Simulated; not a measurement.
Input:

Ba:
```yaml
crystal:
  lattice:
    - [3.44634, -2.44633, 0.00000]
    - [3.44634, 2.44633, 0.00000]
    - [0.00000, 0.00000, 6.90187]
  atoms:
    - { symbol: Ba, position: [0.74993, 0.25007, 0.25000] }
    - { symbol: Ba, position: [0.25007, 0.74993, 0.75000] }
```

This is the PBEsol-relaxed structure.

All from the unnamed program at the PBEsol level (PAW), unless another level is named. Estimate the bulk modulus (Birch–Murnaghan fit).

9.3 GPa.

Next, the highest zone-centre frequency of this two-atom cell?

9.7 meV. In bcc's one-atom primitive cell, this mode would lie at the zone boundary.

Space group Cmcm (nearly bcc (W type)). The cell lies within 0.08 Å of space group Im-3m (bcc (W type)), so the lower symmetry may be a remainder of the relaxation. The cell was relaxed with PBEsol under the symmetry of its start; of distortions, only those at the zone centre were tested. Scalar-relativistic: spin–orbit coupling is off unless named, which matters more the heavier the elements.

Potentials: the earlier of the program's two PAW sets. The files were generated under PBE; for other functionals the program regenerates the frozen cores, and for LDA and PBEsol the local potential too.
